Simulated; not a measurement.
Relaxed-ion elastic tensor of CaO (rock salt, Fm-3m) in GPa (Voigt order), plane-wave PAW PBEsol; density 3.44 g/cm³, 13.54 Å³ per atom.

```
 228  59.2  59.2   0.0   0.0   0.0
59.2   228  59.2   0.0   0.0   0.0
59.2  59.2   228   0.0   0.0   0.0
 0.0   0.0   0.0  77.5   0.0   0.0
 0.0   0.0   0.0   0.0  77.5   0.0
 0.0   0.0   0.0   0.0   0.0  77.5
```

Problem. Is the crystal mechanically stable?

Solution. Yes: the smallest eigenvalue of C is 77.5 GPa.

Problem. Work out the Voigt, Reuss and Hill averages.

Solution. K_V = 116, K_R = 116, K_H = 116; G_V = 80.3, G_R = 80.2, G_H = 80.2 GPa.

Problem. Give Young's modulus, Poisson's ratio, Pugh's ratio and the universal anisotropy index.

Solution. E = 9KG/(3K + G) = 195 GPa; ν = 0.22; K/G = 1.44 (brittle by the Pugh limit of 1.75); A_U = 5G_V/G_R + K_V/K_R − 6 = 0.01.

Problem. Estimate the sound speeds and the Debye temperature.

Solution. v_l = √((K + 4G/3)/ρ) = 8040 m/s, v_t = √(G/ρ) = 4830 m/s, mean 5340 m/s; Θ = (h/k)(3n/4πV)^(1/3) v_m = 667 K.

Problem. Give the Zener ratio and Young's modulus along [100], [110] and [111].

Solution. A = 2C44/(C11 − C12) = 0.92; 1/E = S11 − 2(S11 − S12 − S44/2)Γ with Γ = 0, 1/4, 1/3 gives 204, 193, 190 GPa.

Problem. Solve the Christoffel equation for the three sound speeds along [100], [110], [111].

Solution. Eigenvalues of C_ijkl n_j n_l equal ρv². In km/s, slowest first: [100] 4.75, 4.75, 8.15; [110] 4.75, 4.96, 8.02; [111] 4.89, 4.89, 7.98.

The PBEsol relaxation kept the symmetry of its start. The volume moved by -56 % from the start of the relaxation.

Potentials: the earlier of the program's two PAW sets. The files were generated under PBE; for other functionals the program regenerates the frozen cores, and for LDA and PBEsol the local potential too.
